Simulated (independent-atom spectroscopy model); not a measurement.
# SrPrCoRuO₆: X-ray fluorescence

Material: SrPrCoRuO₆, density 6.387 g/cm³ (from a DFT-relaxed cell). Calculated with the Sherman equation for a thick sample under monochromatic light: primary fluorescence only, ideal detector. Only a fixed set of main lines is modelled (Kα, Kβ; from Sc Lℓ, Lη, Lα, Lβ1-4,6,15, Lγ1-3; from Gd Mα and Mβ, which are rough), and Siegbahn partners within 80 eV are merged at their weighted mean. Lines under 1 keV or 0.3 % are left out.

Conditions: 30 keV photons, incidence 45°, take-off 45° from the surface.

```
energy (keV)  assignment  relative intensity  depth (μm)
       5.031    Pr Lα1,2                0.74         3.4
       5.489      Pr Lβ1                0.56         4.2
       6.925    Co Kα1,2                 2.3         4.0
       7.649    Co Kβ1,3                0.39         5.1
      14.142    Sr Kα1,2                61.0          18
      15.832    Sr Kβ1,3                12.0          22
      16.085      Sr Kβ2                 1.6          23
      19.150      Ru Kα2                52.1          24
      19.279      Ru Kα1               100.0          24
      21.649    Ru Kβ1,3                32.2          29
      22.074      Ru Kβ2                 5.4          30
```

The depth is the 1/e sampling depth of each line in this geometry.

No peak is listed for O: its lines are not excited, lie outside the range or fall under the cut.
